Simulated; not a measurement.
Data:

ZrN:
```
ZrN
1.0
    0.00000     2.29317     2.29317
    2.29317     0.00000     2.29317
    2.29317     2.29317     0.00000
Zr N
1 1
Direct
  0.50000   0.50000   0.50000
  0.00000   0.00000   0.00000
```

This is the r²SCAN-relaxed structure.

### Question
All from plane-wave PAW r²SCAN, unless another level is named. Estimate the electronic character.

### Answer
metallic (no gap).

### Question
And the density of states at the Fermi level?

### Answer
0.33 states/eV per atom (mean over ±0.08 eV).

### Question
Give the gap with spin–orbit coupling.

### Answer
none (metallic).

Space group Fm-3m (rock salt). The r²SCAN relaxation kept the symmetry of its start. No spin polarisation was allowed. With an odd number of electrons in the cell and no spin polarisation, the count alone makes it a metal. Scalar-relativistic: spin–orbit coupling is off unless named, which matters more the heavier the elements.

Potentials: the earlier of the program's two PAW sets. The files were generated under PBE; for other functionals the program regenerates the frozen cores, and for LDA and PBEsol the local potential too.
